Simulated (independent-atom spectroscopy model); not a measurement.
Calculated: angle-resolved photoelectron peak ratio of a uniform film on a substrate, with effective attenuation lengths from TPP-2M inelastic mean free paths (nominal band gaps) corrected for elastic scattering by the single-scattering albedo, Dirac-Hartree-Slater cross sections, magic-angle geometry in the dipole approximation. Angles are from the surface normal. Film VO₂ (4.31 g/cm³) on SiC (3.21 g/cm³), photon energy 5414.7 eV, peaks V 2s (film) and Si 1s (substrate).

Attenuation lengths: 6.93 nm for the film peak in the film, 5.37 nm for the substrate peak in the film and 5.94 nm in the substrate.

Q: The model is R = R∞·[1 − exp(−d/(L_f cos θ))]/exp(−d/(L_s cos θ)), with L_f and L_s the lengths of the film and substrate peaks in the film, and R∞ = 0.2752 the ratio of the two bulk signals. How thick is the film?

| emission angle (°) | film/substrate ratio |
| --- | --- |
| 0 | 0.0547 |
| 10 | 0.0556 |
| 20 | 0.0587 |
| 30 | 0.0645 |
| 40 | 0.0745 |
| 45 | 0.0819 |
| 50 | 0.0919 |
| 55 | 0.106 |

A: d = 1.2 nm. At normal emission 1 − exp(−d/L_f) = 0.159 and exp(−d/L_s) = 0.800, which gives R ≈ 0.0547.
